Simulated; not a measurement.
## Li: a form to analyse

```
CELL_PARAMETERS angstrom
      0.00000     2.94104     2.94104
      2.94104     0.00000     2.94104
      2.94104     2.94104     0.00000
ATOMIC_POSITIONS crystal
  Li 0.50000 0.50000 0.50000
  Li 0.75000 0.75000 0.75000
```

Problem. Give it as an XYZ file.

Solution. 
```xyz
2
Lattice="0.0000 2.9410 2.9410 2.9410 0.0000 2.9410 2.9410 2.9410 0.0000" Properties=species:S:1:pos:R:3 pbc="T T T"
Li     2.9410     2.9410     2.9410
Li     4.4116     4.4116     4.4116
```

The structure was relaxed: PBEsol, not spin-polarised, no dispersion term. This is a model phase: the elements were set into a structure type, and it need not exist. By spglib and pymatgen, symprec 0.01 Å.
